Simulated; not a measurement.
# Li₂Bi₂P₂O₉: ²⁰⁹Bi NMR of the central transition

Cell: a Materials Project structure (computed, not necessarily an observed phase), taken as it stands.

```cif
data_Li2Bi2P2O9
_symmetry_space_group_name_H-M 'P2_1'
_symmetry_Int_Tables_number 4
_cell_length_a 5.6949
_cell_length_b 9.3107
_cell_length_c 7.8964
_cell_angle_alpha 90.000
_cell_angle_beta 93.026
_cell_angle_gamma 90.000
loop_
_atom_site_label
_atom_site_type_symbol
_atom_site_symmetry_multiplicity
_atom_site_Wyckoff_symbol
_atom_site_fract_x
_atom_site_fract_y
_atom_site_fract_z
Li1 Li 2 a 0.6034 0.5800 0.1807
Li3 Li 2 a 0.5284 0.6198 0.6054
Bi5 Bi 2 a 0.9716 0.2095 0.1214
Bi7 Bi 2 a 0.8914 0.2808 0.5756
P9 P 2 a 0.1833 0.4493 0.3405
P10 P 2 a 0.4768 0.8702 0.1416
O13 O 2 a 0.4045 0.9220 0.3236
O14 O 2 a 0.7051 0.7797 0.1570
O15 O 2 a 0.2649 0.7648 0.0896
O16 O 2 a 0.5163 0.4989 0.9743
O17 O 2 a 0.0682 0.4428 0.1555
O23 O 2 a 0.7555 0.7912 0.6100
O24 O 2 a 0.2602 0.7306 0.6758
O25 O 2 a 0.6150 0.0596 0.6391
O26 O 2 a 0.0130 0.0008 0.5386
```

One atom of each set is listed.

Computed with an electronic-structure code: DFT, r2SCAN, plane waves and PAW, scalar-relativistic, 500 eV cutoff, Γ-centred 4×3×3 k-points, Fermi–Dirac smearing 0.02 eV.

²⁰⁹Bi has I = 9/2 and Q = -516.0 mb (Pyykkö 2018); at 35.2 T its Larmor frequency is ν₀ = 245.1 MHz (from the bare nuclear moment; shielding lowers the observed one by a per cent or two). Only the quadrupole interaction is simulated: positions count from each site's isotropic chemical shift, and shift anisotropy, dipolar and J coupling are left out.

Problem. Give C_Q, η, the quadrupolar product P_Q = |C_Q|(1 + η²/3)^½, the second-order isotropic shift and the breadth of the pattern (static powder) for each Bi site.

Solution. 

```json
{"site": "Bi5", "first shell": "3 O at 2.14–2.25 Å; also 3 O at 2.67–3.31 Å", "C_Q (MHz)": "629", "η": "0.69", "P_Q (MHz)": "677", "δ_QIS (ppm)": "-10605", "breadth (kHz)": "18998"}
{"site": "Bi7", "first shell": "3 O at 2.17–2.31 Å; also 5 O at 2.55–3.04 Å", "C_Q (MHz)": "562", "η": "0.43", "P_Q (MHz)": "579", "δ_QIS (ppm)": "-7756", "breadth (kHz)": "12928"}
```

δ_QIS = −(ν_Q²/30ν₀²)[I(I+1) − 3/4](1 + η²/3) × 10⁶ ppm with ν_Q = 3|C_Q|/[2I(2I−1)]; it falls as 1/B₀² in ppm, and the breadth as 1/B₀ in kHz.

At this cell the principal stresses reach 5 GPa in size with r2SCAN, which can matter for small gradients. The largest force is 0.7 eV/Å, so the atoms aren't at the calculated equilibrium and relaxing them would move these values. Spin–orbit coupling is left out, which by the program's warning shifts gradients at and beside Bi by some per cent, and by up to a factor of two. Newer work puts Q(²⁰⁹Bi) near −420 mb, which would lower these couplings by about a fifth.

The run took 2.7 min of wall time (2.7 min of CPU time) and 1.7 GiB at its peak, on 1 thread of Intel Xeon Platinum 8488C (Sapphire Rapids) (x86_64; 2 cores open to the job, memory cap 2.5 GiB, no GPU), a shared host with a load of 1.1 a core.
